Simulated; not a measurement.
## Molecular dynamics of ThCr2Si2-type CmCr2Ge2

The computed numbers are results of PBE, scalar-relativistic (collinear spin) in a plane-wave PAW code at 420 eV, Γ-centred 4×4×4 mesh, 0.05 eV Gaussian smearing; PAW files: the program's generated set soft_2.

The cell came from substitution into a structure type; whether the compound takes it is for experiment to say.

A 1×1×2 supercell of the relaxed crystal (10 atoms) starts from its ideal positions with Maxwell–Boltzmann velocities for 900 K; NVE (no thermostat), time step 1.5 fs.

```yaml
crystal:
  lattice:
    - [-2.0641538097, 2.0641538097, 5.346509885]
    - [2.0641538097, -2.0641538097, 5.346509885]
    - [4.1283076194, 4.1283076194, -10.69301977]
  atoms:
    - { symbol: Cm, position: [0.0, 0.0, 0.0], spin: 7.49 }
    - { symbol: Cr, position: [0.75, 0.25, 0.25], spin: -2.42 }
    - { symbol: Cr, position: [0.25, 0.75, 0.25], spin: -2.42 }
    - { symbol: Ge, position: [0.3772946509, 0.3772946509, 0.0] }
    - { symbol: Ge, position: [0.6227053491, 0.6227053491, 0.0] }
    - { symbol: Cm, position: [0.0, 0.0, 0.5], spin: 7.49 }
    - { symbol: Cr, position: [0.75, 0.25, 0.75], spin: -2.42 }
    - { symbol: Cr, position: [0.25, 0.75, 0.75], spin: -2.42 }
    - { symbol: Ge, position: [0.3772946509, 0.3772946509, 0.5] }
    - { symbol: Ge, position: [0.6227053491, 0.6227053491, 0.5] }
basis:
  ecutwfc: 420
  ecutrho_ratio: 4
kpoints:
  mp_grid: { grid: [4, 4, 4] }
hamiltonian:
  xc: pbe
scf:
  occupations: { method: gaussian, width: 0.05 }
  lower_state_search: "off"
output:
  forces: true
  stress: true
  eigenvalues: true
  populations: true
magnetization:
  spin_polarized: true
md:
  timestep: 1.5
  n_steps: 30
  ensemble: nve
  temperature: 900
  initial_velocities: maxwell_boltzmann
  seed: 124607
  masses: [{ species: Cm, mass: 247.0 }]
```

Launched as:
```sh
dft run input.yaml --threads 8 --pin off --max-ram 12288MiB --backend cpu --events-out ev --progress --plain --runs-dir out
```

Task: How do temperature, potential energy and pressure develop over the first steps?

Result: Kinetic energy flows into the lattice: the temperature goes from 900 K to a minimum of 231 K at 39 fs and stands at 257 K after 45 fs, with the potential energy 75 meV/atom over the start. All atoms start at the bottom of their wells, so equipartition hands about half of the kinetic energy to the potential: the mean over the second half of the steps is 291 K against 450 K for an even split. The run is far too short for thermal averages. The temperature counts 3N − 3 degrees of freedom, and the pressure holds the kinetic part.

```csv
t (fs),T (K),E_pot − E_pot(0) (meV/atom),P (GPa),rms shift (Å),drift of the conserved energy (meV/atom)
0.0,900,0.0,0.41,0.000,0.00
4.5,877,2.7,0.55,0.025,0.00
9.0,808,10.7,0.77,0.050,0.01
13.5,704,22.9,1.03,0.073,0.02
18.0,579,37.3,1.31,0.094,0.04
22.5,455,51.8,1.57,0.113,0.05
27.0,348,64.2,1.77,0.129,0.06
31.5,273,73.0,1.87,0.141,0.07
36.0,236,77.3,1.88,0.151,0.07
40.5,233,77.6,1.80,0.158,0.06
45.0,257,74.8,1.66,0.163,0.05
```

Task: At t = 40.5 fs the atoms stand as follows. Give the forces (eV/Å).
```xyz
10
Lattice="-2.064 2.064 5.347 2.064 -2.064 5.347 4.128 4.128 -10.693" Properties=species:S:1:pos:R:3 pbc="T T T"
Cm   -0.042   -0.023    0.012
Cr    0.086    2.069    2.732
Cr    2.224    0.022    2.598
Ge    0.092    0.021    4.009
Ge    0.099   -0.204    6.722
Cm    2.053    2.056   -5.416
Cr    1.896    4.219   -2.516
Cr    4.167    2.116   -2.510
Ge    2.090    2.080   -1.371
Ge    1.944    2.218    1.311
```

Result: 
```tsv
atom	Fx	Fy	Fz
Cm1	0.54	-0.15	-0.08
Cr2	-0.66	-0.04	0.01
Cr3	-1.27	-0.32	-0.39
Ge4	0.20	0.48	0.89
Ge5	-0.77	1.76	-0.01
Cm6	-0.09	0.26	0.37
Cr7	0.86	-0.71	-1.42
Cr8	0.15	-0.72	-0.38
Ge9	0.02	-0.01	1.22
Ge10	1.01	-0.56	-0.22
```

It ran for 26 min on 8 threads of Arm Neoverse N1 (shared host), peak memory 2.3 GiB.

Without a U the 5f levels of Cm lie too near the Fermi level, so their share of the states there, and what hangs on it, is overstated. Scalar-relativistic only: spin–orbit splittings of the heavy atoms' levels are missing. The k-mesh is coarse, so small energy differences aren't converged.
